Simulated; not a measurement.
**Nb started on an Al site in zincblende AlP, 64 atoms, charge +1**

Method: DFT, PBEsol, PAW, plane waves.

Command:

```sh
dft run in.yaml --threads 2 --pin off --max-ram 20900MiB --runs-dir r --events-out ev --progress --plain --backend cuda --devices 0, --max-vram 18GiB
```

The input less its lattice and atoms (starting moments on atoms near the defect: 1 μB in all):

```yaml
crystal:
  symmetry: { detect: false }
kpoints:
  mp_grid: { grid: [1, 1, 1], shift: [0.25, 0.25, 0.25] }
hamiltonian:
  xc: pbesol
total_charge: 1
magnetization:
  spin_polarized: true
scf:
  occupations: { method: fermi_dirac, width: 0.01 }
relax:
  f_tol: 0.03
  max_steps: 80
  escape_saddle: false
  adjacent_minimum: "off"
output:
  forces: true
  eigenvalues: true
  populations: true
  charged_corrections: { epsilon: 9.8 }
```

Start:

```
Al Nb P
1.0
    10.94000    0.00000    0.00000
     0.00000   10.94000    0.00000
     0.00000    0.00000   10.94000
Al Nb P
31 1 32
Direct
  0.00055 0.00176 0.00008
  0.99852 0.99832 0.49749
  0.00294 0.49976 0.00161
  0.00148 0.49763 0.50023
  0.49802 0.99964 0.99705
  0.49776 0.00287 0.49944
  0.49882 0.50352 0.99712
  0.25223 0.25174 0.00222
  0.24973 0.24755 0.49839
  0.25070 0.74942 0.00223
  0.25233 0.74803 0.50015
  0.74943 0.25278 0.00028
  0.74955 0.24941 0.50104
  0.75131 0.75139 0.00068
  0.75110 0.74935 0.50158
  0.24853 0.99670 0.24748
  0.24957 0.99466 0.75095
  0.24969 0.49995 0.25310
  0.25191 0.49624 0.74902
  0.74924 0.00158 0.24989
  0.74911 0.99967 0.74979
  0.74831 0.49985 0.24964
  0.75096 0.50098 0.75053
  0.99822 0.24708 0.25104
  0.00258 0.24965 0.75144
  0.00359 0.75038 0.25036
  0.99714 0.74701 0.74765
  0.49770 0.25155 0.24771
  0.50032 0.25196 0.75374
  0.49683 0.74999 0.24823
  0.49915 0.74861 0.75122
  0.50447 0.49705 0.49829
  0.12115 0.12193 0.12421
  0.12671 0.12386 0.62737
  0.12262 0.62736 0.12946
  0.12424 0.62550 0.62616
  0.62500 0.12504 0.12328
  0.62507 0.12649 0.62756
  0.62488 0.62617 0.12261
  0.62592 0.62251 0.62823
  0.37599 0.37584 0.12391
  0.37779 0.37881 0.62485
  0.37657 0.87543 0.12773
  0.37481 0.87406 0.62592
  0.87426 0.37609 0.12588
  0.87558 0.37695 0.62546
  0.87412 0.87353 0.12349
  0.87248 0.87504 0.62388
  0.37415 0.12464 0.37718
  0.37477 0.12607 0.87762
  0.37416 0.62455 0.37517
  0.37547 0.62578 0.87472
  0.87582 0.12553 0.37529
  0.87690 0.12439 0.87378
  0.87509 0.62667 0.37193
  0.87105 0.62431 0.87784
  0.12276 0.37443 0.37610
  0.12256 0.37433 0.87696
  0.12567 0.87624 0.37347
  0.12554 0.87623 0.87463
  0.62487 0.37887 0.37436
  0.62648 0.37470 0.87658
  0.62419 0.87602 0.37573
  0.62354 0.87506 0.87610
```

Steps:

```json
{"step": "start", "energy less the first (eV)": "0.000", "largest force component (eV/Å)": "1.271"}
{"step": "1", "energy less the first (eV)": "-0.599", "largest force component (eV/Å)": "0.251"}
{"step": "2", "energy less the first (eV)": "-0.645", "largest force component (eV/Å)": "0.188"}
{"step": "3", "energy less the first (eV)": "-0.653", "largest force component (eV/Å)": "0.102"}
{"step": "4", "energy less the first (eV)": "-0.657", "largest force component (eV/Å)": "0.007"}
{"step": "5", "energy less the first (eV)": "-0.657", "largest force component (eV/Å)": "0.007"}
```

A structure on the way, about -0.65 eV from the start:

```
Al Nb P
1.0
    10.94000    0.00000    0.00000
     0.00000   10.94000    0.00000
     0.00000    0.00000   10.94000
Al Nb P
31 1 32
Direct
  0.99982 0.00001 0.00020
  0.99963 0.99996 0.50001
  0.99908 0.50030 0.99957
  0.00011 0.49992 0.50015
  0.49959 0.99941 0.99971
  0.49984 0.00027 0.50016
  0.49984 0.49990 0.00052
  0.24937 0.24947 0.00058
  0.24883 0.24908 0.49861
  0.24932 0.75059 0.00053
  0.24819 0.75173 0.50302
  0.75048 0.24943 0.00003
  0.75185 0.24808 0.50250
  0.75031 0.75037 0.00029
  0.75114 0.75122 0.49834
  0.24978 0.00014 0.25038
  0.24947 0.00005 0.75024
  0.24701 0.49839 0.24697
  0.24676 0.50295 0.75418
  0.75005 0.99973 0.24998
  0.75012 0.99996 0.75036
  0.75323 0.50228 0.24767
  0.75205 0.49759 0.75206
  0.00027 0.24963 0.24993
  0.99983 0.24977 0.75027
  0.99984 0.75016 0.25016
  0.99985 0.75044 0.75068
  0.49845 0.24653 0.24681
  0.50253 0.24717 0.75339
  0.50220 0.75225 0.24822
  0.49753 0.75229 0.75270
  0.49918 0.49814 0.49863
  0.12488 0.12457 0.12548
  0.12502 0.12535 0.62524
  0.12373 0.62545 0.12430
  0.12427 0.62514 0.62552
  0.62565 0.12362 0.12378
  0.62499 0.12466 0.62518
  0.62531 0.62516 0.12481
  0.62462 0.62529 0.62814
  0.37481 0.37464 0.12471
  0.37303 0.37506 0.63125
  0.37467 0.87542 0.12533
  0.37511 0.87598 0.62534
  0.87586 0.37441 0.12455
  0.87569 0.37518 0.62488
  0.87516 0.87510 0.12546
  0.87468 0.87476 0.62567
  0.37516 0.12508 0.37553
  0.37430 0.12451 0.87579
  0.37209 0.62676 0.37221
  0.37501 0.62559 0.87694
  0.87497 0.12507 0.37471
  0.87517 0.12483 0.87501
  0.87571 0.62516 0.37584
  0.87461 0.62572 0.87495
  0.12487 0.37530 0.37516
  0.12393 0.37441 0.87621
  0.12505 0.87498 0.37524
  0.12488 0.87541 0.87533
  0.62750 0.37262 0.37029
  0.62521 0.37509 0.87633
  0.62499 0.87569 0.37568
  0.62557 0.87522 0.87548
```

End:

```xyz
64
Lattice="10.9400 0.0000 0.0000 0.0000 10.9400 0.0000 0.0000 0.0000 10.9400" Properties=species:S:1:pos:R:3 pbc="T T T"
Al   10.9392    0.0004    0.0031
Al   10.9361   10.9387    5.4736
Al   10.9314    5.4735   10.9369
Al    0.0006    5.4695    5.4725
Al    5.4712   10.9344   10.9372
Al    5.4680    0.0016    5.4726
Al    5.4686    5.4698    0.0047
Al    2.7293    2.7305    0.0074
Al    2.7225    2.7233    5.4571
Al    2.7278    8.2129    0.0037
Al    2.7119    8.2278    5.5036
Al    8.2116    2.7288    0.0036
Al    8.2267    2.7131    5.5031
Al    8.2084    8.2097    0.0017
Al    8.2135    8.2148    5.4538
Al    2.7314    0.0026    2.7380
Al    2.7303    0.0005    8.2090
Al    2.6962    5.4514    2.7001
Al    2.7017    5.5005    8.2458
Al    8.2065   10.9377    2.7350
Al    8.2077   10.9381    8.2107
Al    8.2365    5.4964    2.7100
Al    8.2256    5.4465    8.2290
Al    0.0028    2.7324    2.7370
Al    0.0004    2.7318    8.2102
Al   10.9375    8.2079    2.7357
Al   10.9379    8.2086    8.2106
Al    5.4512    2.6985    2.7018
Al    5.5008    2.7024    8.2453
Al    5.4967    8.2370    2.7090
Al    5.4462    8.2267    8.2304
Nb    5.4438    5.4465    5.4370
P     1.3657    1.3657    1.3734
P     1.3692    1.3706    6.8420
P     1.3546    6.8457    1.3588
P     1.3606    6.8381    6.8417
P     6.8443    1.3565    1.3594
P     6.8377    1.3608    6.8412
P     6.8402    6.8401    1.3634
P     6.8248    6.8259    6.8617
P     4.1013    4.1018    1.3651
P     4.0927    4.0942    6.9094
P     4.0975    9.5822    1.3662
P     4.1044    9.5815    6.8422
P     9.5815    4.0981    1.3658
P     9.5812    4.1050    6.8418
P     9.5740    9.5745    1.3714
P     9.5664    9.5673    6.8436
P     4.1040    1.3669    4.1085
P     4.0959    1.3605    9.5843
P     4.0686    6.8705    4.0594
P     4.1019    6.8442    9.5900
P     9.5724    1.3676    4.1022
P     9.5752    1.3661    9.5744
P     9.5791    6.8401    4.1111
P     9.5703    6.8444    9.5734
P     1.3658    4.1050    4.1085
P     1.3586    4.0978    9.5858
P     1.3658    9.5743    4.1037
P     1.3651    9.5764    9.5744
P     6.8697    4.0715    4.0606
P     6.8431    4.1032    9.5896
P     6.8389    9.5801    4.1110
P     6.8428    9.5725    9.5747
```

The calculation finished and met its thresholds.

Time: 20 s of wall time on one NVIDIA H100 with 2 processor threads, on a host shared with other runs; peak host memory 1.3 GiB.

Question: How much energy did the relaxation gain, and which atom moved most?

Answer: 0.66 eV in 5 steps, from a start with small random displacements; atom 19 (Al) moved 0.10 Å, the median atom 0.04 Å (drift of the whole cell removed).

The moment started at 1 μB and ended at 1.0 μB; no other spin state is shown. The one k point has no symmetry partners, which can distort the end along one axis.
